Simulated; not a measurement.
Input:

Tl3CrF6:
```
CELL_PARAMETERS angstrom
      0.00000     4.47720     4.47720
      4.47720     0.00000     4.47720
      4.47720     4.47720     0.00000
ATOMIC_POSITIONS crystal
  Cr 0.00000 0.00000 0.00000
  Tl 0.25000 0.25000 0.25000
  Tl 0.75000 0.75000 0.75000
  Tl 0.50000 0.50000 0.50000
  F  0.78741 0.21259 0.21259
  F  0.21259 0.78741 0.78741
  F  0.21259 0.78741 0.21259
  F  0.78741 0.21259 0.78741
  F  0.21259 0.21259 0.78741
  F  0.78741 0.78741 0.21259
```
The run is spin-polarised.

This is the r²SCAN+D4-relaxed structure.

Problem. All from r²SCAN+D4 (plane waves, PAW), unless another level is named. Give the Bader charges.

Solution. Cr +2.01, Tl +0.88 to +0.91, F -0.78 e.

Space group Fm-3m. The workflow started from a Materials Project entry (that database holds measured and hypothetical structures alike); the Crystallography Open Database copy checked does not list it. Whether it is the stable phase at ambient conditions was not checked. Symmetry was held in the r²SCAN+D4 relaxation; its stability against distortions is not shown here. The final state is ferromagnetic, chosen from 3 collinear starts compared on coarse meshes (ties went to the first, and starts can fall back to one state), not a proven ground state. Other orbital occupations within this spin state were not tried. No Hubbard U is applied. Scalar-relativistic: spin–orbit coupling is off unless named, which matters more the heavier the elements.

Potentials: the later of the program's two PAW sets.
